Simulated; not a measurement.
# Data sheet: K3IO (DFT)

K$_{3}$IO:
```cif
data_IK3O
_chemical_formula_sum 'K3 I1 O1'
_space_group_name_H-M_alt 'P 1'
_space_group_IT_number 1
_cell_length_a 5.13367
_cell_length_b 5.13367
_cell_length_c 5.13367
_cell_angle_alpha 90.000
_cell_angle_beta 90.000
_cell_angle_gamma 90.000
loop_
_space_group_symop_operation_xyz
  'x, y, z'
loop_
_atom_site_label
_atom_site_type_symbol
_atom_site_fract_x
_atom_site_fract_y
_atom_site_fract_z
_atom_site_occupancy
K1 K 0.50000 0.00000 0.00000 1
K2 K 0.00000 0.50000 0.00000 1
K3 K 0.00000 0.00000 0.50000 1
I1 I 0.50000 0.50000 0.50000 1
O1 O 0.00000 0.00000 0.00000 1
```

Space group Pm-3m (No. 221), anti-perovskite; conventional cell a = 5.1337 Å, b = 5.1337 Å, c = 5.1337 Å, α = 90.00°, β = 90.00°, γ = 90.00°.

Method: LDA (plane waves, PAW). Structure relaxed to zero pressure with the same functional. Other levels are named where they apply.

### Cell and energy

```yaml
volume_per_atom: 27.06 Å³
density: 3.19 g/cm³
Formation energy from the elements (no fitted shifts): -1.34 eV/atom
```

### Electronic structure

```yaml
band_gap: 1.15 eV (direct)
valence_band_maximum: at Γ
conduction_band_minimum: at Γ
electron_effective_mass: 0.30 mₑ (isotropic)
Hole effective mass, band 1 of 3 at the edge: 3.5 along [100], 3.5 along [110], 1.6 along [111] (mₑ)
Hole effective mass, band 2 of 3 at the edge: 3.5 along [100], 1.2 along [110], 1.6 along [111] (mₑ)
Hole effective mass, band 3 of 3 at the edge: 0.46 along [100], 0.62 along [110], 0.70 along [111] (mₑ)
```

### Mechanics

```yaml
Bulk modulus (Birch–Murnaghan fit): 26.2 GPa
Pressure derivative B′: 4.7
Elastic constants (relaxed ions, GPa): C11 = 55.9, C12 = 11.4, C44 = 13.9
mechanical_stability: stable (all eigenvalues of C positive)
hill_bulk_and_shear_moduli: 26.2 and 16.8 GPa
Young's modulus: 41.5 GPa
Poisson's ratio: 0.24
debye_temperature_from_the_elastic_constants: 252 K
```

### Dielectric response

```yaml
Electronic dielectric constant ε∞ (DFPT): 3.38
Static dielectric constant ε0 (ions relaxed, cell fixed): 8.86
Born charges (a third of the trace): K +1.14, I -1.08, O -2.34 e
```

### Phonons

```yaml
Highest zone-centre frequency (without LO–TO term): 241 cm⁻¹
zone_centre_stability: no imaginary mode at Γ
dynamical_stability_on_the_path: stable (no imaginary branch)
zero_point_energy: 24.4 meV/atom
Vibrational entropy at 300 K: 41.8 J/(K·mol of atoms)
```

The first step of the workflow began from a Materials Project structure, measured or hypothetical; the Crystallography Open Database files this formula in space group No. 221, but the cells were not matched. Its standing as an ambient phase is unchecked. Symmetry was held in the LDA relaxation. The references are the lowest solids computed at this level, not always the standard phases (solids in place of the gases). Scalar-relativistic: spin–orbit coupling is off unless named, which matters more the heavier the elements.

Potentials: the later of the program's two PAW sets.
